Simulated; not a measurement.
EuS (rock salt, space group No. 225) at seven volumes, plane-wave PAW PBEsol, scaled uniformly. One row is withheld.

| V (Å³/atom) | P (GPa) |
|---|---|
| 21.341 | 7.16 |
| 22.045 | 4.32 |
| 22.748 | 1.94 |
| 23.452 | 0.00 |
| 24.155 | -1.61 |
| 24.859 | -3.01 |
| 25.563 | ? |

Task: Fit the shown pressures and predict the withheld one.

Result: P = (3/2)B₀(x^(7/2) − x^(5/2))[1 + (3/4)(B′ − 4)(x − 1)] with x = (V₀/V)^(2/3). Least squares on the six rows gives V₀ = 23.450 Å³/atom, B₀ = 59.6 GPa, B′ = 5.13. At V = 25.563, x = 0.9441 and P = -4.12 GPa. The run itself gave -4.23 GPa.

Space group Fm-3m (rock salt). The cell was relaxed with PBEsol under the symmetry of its start. Spin order of the final state: ferromagnetic, chosen from 3 collinear starts compared on coarse meshes (ties went to the first, and starts can fall back to one state), not a proven ground state. Caveat: open 4f shells can settle in a state that is not the lowest. No Hubbard U is applied, and the run makes EuS a metal, though the real compound is a ferromagnetic semiconductor; the fitted V₀ and B₀ belong to this metallic state. Scalar-relativistic: spin–orbit coupling is off unless named, which matters more the heavier the elements.

Potentials: the later of the program's two PAW sets.
